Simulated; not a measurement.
HgO (space group P3_121)

```xyz
6
Lattice="3.6308 0.0000 0.0000 -1.8154 3.1444 0.0000 0.0000 0.0000 8.8208" Properties=species:S:1:pos:R:3 pbc="T T T"
Hg     0.4181     0.7241     4.4104
Hg     2.7947     0.0000     7.3507
Hg    -1.3974     2.4203     1.4701
O      1.0055     1.7416     0.0000
O      1.6198     0.0000     2.9403
O     -0.8099     1.4028     5.8805
```

The slice is a (0001) plane (indices of the conventional cell) through the point (0.000, 0.770, 0.167) (fractional), spanned by u = [110] and v = [1 -1 0] in vectors of this cell: u (3.63 Å) and v (6.29 Å, at 90° to u). It covers one period; positions are fractions (u, v).

Computed with r2SCAN (plane waves to 500 eV, PAW, scalar-relativistic). k mesh 10×10×4. Near the nuclei the fields are pseudised (PAW); where an atom keeps semicore shells as valence, they peak there. HgO was relaxed with its symmetry unable to fall. Spin-orbit coupling is left out, though Hg is heavy. This structure of HgO comes from the Materials Project and wasn't matched to a measured cell, so whether it has been observed is unchecked; the measured ambient cells at hand have space group No. 62.

**Question.** Predict the map of the density of the lowest conduction band (whole band as if filled, smooth part) on the slice.

**Answer.** 
| v \ u | 0.00 | 0.14 | 0.29 | 0.43 | 0.57 | 0.71 | 0.86 |
|---|---|---|---|---|---|---|---|
| 0.92 | 0.019 | 0.005 | 0.019 | 0.013 | 0.013 | 0.023 | 0.014 |
| 0.83 | 0.018 | 0.019 | 0.016 | 0.011 | 0.010 | 0.013 | 0.020 |
| 0.75 | 0.014 | 0.014 | 0.013 | 0.012 | 0.011 | 0.011 | 0.013 |
| 0.67 | 0.010 | 0.011 | 0.014 | 0.013 | 0.017 | 0.018 | 0.013 |
| 0.58 | 0.010 | 0.013 | 0.011 | 0.018 | 0.002 | 0.027 | 0.015 |
| 0.50 | 0.012 | 0.017 | 0.012 | 0.084 | 0.088 | 0.013 | 0.017 |
| 0.42 | 0.012 | 0.017 | 0.027 | 0.002 | 0.018 | 0.014 | 0.016 |
| 0.33 | 0.010 | 0.011 | 0.017 | 0.020 | 0.018 | 0.018 | 0.013 |
| 0.25 | 0.011 | 0.011 | 0.012 | 0.014 | 0.014 | 0.014 | 0.012 |
| 0.17 | 0.014 | 0.019 | 0.015 | 0.011 | 0.010 | 0.013 | 0.014 |
| 0.08 | 0.018 | 0.014 | 0.023 | 0.011 | 0.011 | 0.015 | 0.005 |
| 0.00 | 0.163 | 0.006 | 0.022 | 0.013 | 0.013 | 0.022 | 0.005 |

Values: density of the lowest conduction band (whole band as if filled, smooth part) in e/Å³.
